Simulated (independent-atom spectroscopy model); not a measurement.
Calculated: angle-resolved photoelectron peak ratio of a uniform film on a substrate, with effective attenuation lengths from TPP-2M inelastic mean free paths (nominal band gaps) corrected for elastic scattering by the single-scattering albedo, Dirac-Hartree-Slater cross sections, magic-angle geometry in the dipole approximation. Angles are from the surface normal. Film Ru (11.08 g/cm³) on Al₂O₃ (3.95 g/cm³), photon energy 5414.7 eV, peaks Ru 2p3/2 (film) and Al 1s (substrate).

Attenuation lengths: 2.59 nm for the film peak in the film, 3.71 nm for the substrate peak in the film and 6.94 nm in the substrate.

Question: The model is R = R∞·[1 − exp(−d/(L_f cos θ))]/exp(−d/(L_s cos θ)), with L_f and L_s the lengths of the film and substrate peaks in the film, and R∞ = 2.754 the ratio of the two bulk signals. How thick is the film?

| emission angle (°) | film/substrate ratio |
| --- | --- |
| 0 | 18.6 |
| 10 | 19.2 |
| 20 | 21.3 |
| 30 | 25.7 |
| 40 | 35.1 |
| 45 | 43.8 |
| 50 | 58.2 |
| 55 | 84.7 |

Answer: d = 7.3 nm. At normal emission 1 − exp(−d/L_f) = 0.941 and exp(−d/L_s) = 0.140, which gives R ≈ 18.6.
